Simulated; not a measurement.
# Ac2Si in the antifluorite structure

Method: LDA, scalar-relativistic; no spin polarisation; PAW, 600 eV, 8×8×8 k-mesh, Gaussian smearing of 0.05 eV; PAW files: the program's generated set soft_2.

```yaml
crystal:
  lattice:
    - [0.00000, 3.68299, 3.68299]
    - [3.68299, 0.00000, 3.68299]
    - [3.68299, 3.68299, 0.00000]
  atoms:
    - { symbol: Ac, position: [0.25000, 0.25000, 0.25000] }
    - { symbol: Ac, position: [0.75000, 0.75000, 0.75000] }
    - { symbol: Si, position: [0.00000, 0.00000, 0.00000] }
```

The structure was built from a prototype; whether the compound forms in it isn't claimed.

The cell has space group Fm-3m (read at 0.01 Å). In it the stress is 0.02, 0.02, 0.02, 0.00, 0.00, 0.00 GPa and the largest force component 0.000 eV/Å. Each change below starts from this cell, without further relaxation. Stress is in GPa, positive in compression, in the order xx, yy, zz, yz, xz, xy; energies are counted from the cell above and are free energies with the smearing's entropy, which match forces and stress in a metal.

**Question.** What happens when atom 1 (Ac) is moved by 0.02 Å along z?

**Answer.** The energy changes by 0.9 meV per cell, and the force on it along the shift is -0.087 eV/Å (−F/u = 4.35 eV/Å²). Stress: 0.02, 0.02, 0.02, 0.00, 0.00, -0.19.
```
atom  Fx (eV/Å)     Fy      Fz
 Ac1      0.000  0.000  -0.087
 Ac2      0.000  0.000   0.031
 Si3      0.000  0.000   0.056
```

**Question.** What stress follows from an engineering strain of 2 % in xy, atoms carried along?

**Answer.** 0.04, 0.04, 0.04, 0.00, 0.00, -0.56 GPa; the energy changes by 3.5 meV per cell.
```tsv
atom	Fx (eV/Å)	Fy	Fz
Ac1	0.000	0.000	-0.120
Ac2	0.000	0.000	0.120
Si3	0.000	0.000	0.000
```
The change of the stress over the strain gives a clamped-atom stiffness of about 28 GPa for this component.
In a harmonic crystal the energy would rise by V(½Cε² − σ₀ε), with σ₀ the stress of the unstrained cell, = 3.5 meV, which matches.

 Spin–orbit coupling, which matters for such heavy elements, is left out.

Time and hardware: 3 timed runs behind this (LDA single point; inputs of 3 atoms) took 11 to 23 s of wall time each, on 4 threads of Arm Neoverse N1. Launch command: `dft run input.yaml --threads 4 --pin off --max-ram 4096MiB --backend cpu --events-out ev --progress --plain --runs-dir out`. The hosts were shared with other jobs. The program was a development build.
